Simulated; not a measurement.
GePd (CsCl type, Pm-3m), DFT-PBEsol with PAW potentials, all energies at zero smearing, with the estimated change up to a 700 eV cutoff added, with one set of potentials and settings (totals compare only within such a set). Cell of 2 atoms (1 Pd, 1 Ge): -11160.809 eV.

```tsv
element	reference phase	E (eV/atom)
Pd	Fm-3m, 1 atoms in the cell	-6906.7071
Ge	Fd-3m, 2 atoms in the cell	-4253.5039
```

Formation energy per atom, worked out: (-11160.809 − 1×(-6906.7071) − 1×(-4253.5039))/2 = -0.299 eV/atom (-29 kJ per mol of atoms), at 0 K, without zero-point energy or fitted corrections.

A made-up cell: these elements were put on the sites of a structure type; neither database checked (COD, Materials Project) lists it. COD files the formula under space group No. 62. Whether it is the stable phase at ambient conditions was not checked. The cell was relaxed with PBEsol under the symmetry of its start; whether a distortion lowers the energy is not shown. The run is not spin-polarised. The references are the lowest solids computed at this level, not always the standard phases.

Potentials: the earlier of the program's two PAW sets. The files were generated under PBE; for other functionals the program regenerates the frozen cores, and for LDA and PBEsol the local potential too.
